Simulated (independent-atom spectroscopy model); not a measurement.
Simulated ion backscattering from a thin film (Rutherford cross sections with L'Ecuyer screening, mean atomic weights, no energy loss or resonances); ideal resolution, and atoms about as light as the ion give no peak. Conditions: 2 MeV ⁴He ions, scattering angle 160°.

Question: Which composition gives this spectrum?

```
energy (keV)  relative intensity
         742                 5.5
        1566                 8.9
        1715                41.2
        1786               100.0
```

In this model the signal per atom, relative to the largest, is 0.0183 for the peak at 742, 0.268 for the peak at 1566, 0.618 for the peak at 1715, 1.00 for the peak at 1786.

A. Ba₃Cu₂Ru₂O₉
B. Ba₂Cu₃RuO₁₀
C. Ba₃CuRu₂O₉
D. Ba₂CuRuO₉

Answer: C. Assignments: 742 O, 1566 Cu, 1715 Ru, 1786 Ba. Intensity over signal per atom gives O 5.5/0.0183 ≈ 300, Cu 8.9/0.268 ≈ 33, Ru 41.2/0.618 ≈ 67, Ba 100.0/1.00 ≈ 100, in the ratio 9 : 1 : 2 : 3.
